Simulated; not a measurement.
Consider the following.

As2Pt:
```xyz
12
Lattice="6.0094 0.0000 0.0000 0.0000 6.0094 0.0000 0.0000 0.0000 6.0094" Properties=species:S:1:pos:R:3 pbc="T T T"
Pt     0.0000     0.0000     0.0000
Pt     3.0047     0.0000     3.0047
Pt     3.0047     3.0047     0.0000
Pt     0.0000     3.0047     3.0047
As     2.3073     2.3073     2.3073
As     0.6974     3.7021     5.3120
As     5.3120     0.6974     3.7021
As     3.7021     5.3120     0.6974
As     3.7021     3.7021     3.7021
As     5.3120     2.3073     0.6974
As     0.6974     5.3120     2.3073
As     2.3073     0.6974     5.3120
```

This is the r²SCAN-relaxed structure. x, y and z are the axes in which the lattice vectors are written.

**Question.** All from the unnamed program at the r²SCAN level (PAW), unless another level is named. Give the band gap.

**Answer.** 0.36 eV (indirect).

**Question.** And the smallest direct gap on the standard path?

**Answer.** 1.12 eV.

**Question.** And the HSE06 gap on the r²SCAN cell?

**Answer.** 0.61 eV.

**Question.** What about the conduction-band minimum?

**Answer.** at R.

**Question.** And the valence-band maximum?

**Answer.** off the standard path, at k = (0.000, 0.357, 0.378) in fractions of the reciprocal vectors.

Space group Pa-3. Symmetry was held in the r²SCAN relaxation. No spin polarisation was allowed. Scalar-relativistic: spin–orbit coupling is off unless named, which matters more the heavier the elements.

Potentials: the later of the program's two PAW sets.
